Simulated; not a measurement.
MgBr$_{2}$:
```
CELL_PARAMETERS angstrom
      3.83557     0.00000     0.00000
     -1.91778     3.32170     0.00000
      0.00000     0.00000     6.34222
ATOMIC_POSITIONS crystal
  Mg 0.00000 0.00000 0.00000
  Br 0.33333 0.66667 0.23611
  Br 0.66667 0.33333 0.76389
```

Relaxed with r²SCAN+D4. Special points in fractions of this cell's reciprocal vectors: Γ (0.000, 0.000, 0.000); M (0.500, 0.000, 0.000); K (0.333, 0.333, 0.000); A (0.000, 0.000, 0.500); L (0.500, 0.000, 0.500); H (0.333, 0.333, 0.500).

Question: List the band energies nearest the valence-band maximum at these points for r²SCAN+D4 in a plane-wave PAW code.

Answer: In eV from the valence-band maximum; about four levels below and three above (degenerate sets whole), none deeper than 8.9 eV; points with the same levels are listed once.

| k | below | above |
|---|---|---|
| Γ | -0.57 -0.57 -0.15 -0.15 0.00 | 5.22 6.70 9.63 9.63 |
| M | -1.67 -1.37 -0.80 -0.52 | 6.14 7.46 7.76 |
| K | -2.39 -2.39 -1.78 -1.08 -1.08 | 6.62 9.56 9.56 |
| A | -0.50 -0.50 -0.22 -0.22 | 6.39 6.71 9.46 9.46 |
| L | -1.24 -1.05 -0.73 -0.70 | 6.05 7.18 8.06 |
| H | -2.72 -2.72 -2.05 -0.55 -0.55 | 7.47 8.25 8.25 |

Space group P-3m1 (CdI2 type). The first step of the workflow began from a Materials Project structure, measured or hypothetical; the Crystallography Open Database files this formula in space group No. 164, but the cells were not matched. Its standing as an ambient phase is unchecked. The r²SCAN+D4 relaxation kept the symmetry of its start; whether a distortion lowers the energy is not shown. Scalar-relativistic: spin–orbit coupling is off unless named, which matters more the heavier the elements.

Potentials: the later of the program's two PAW sets.
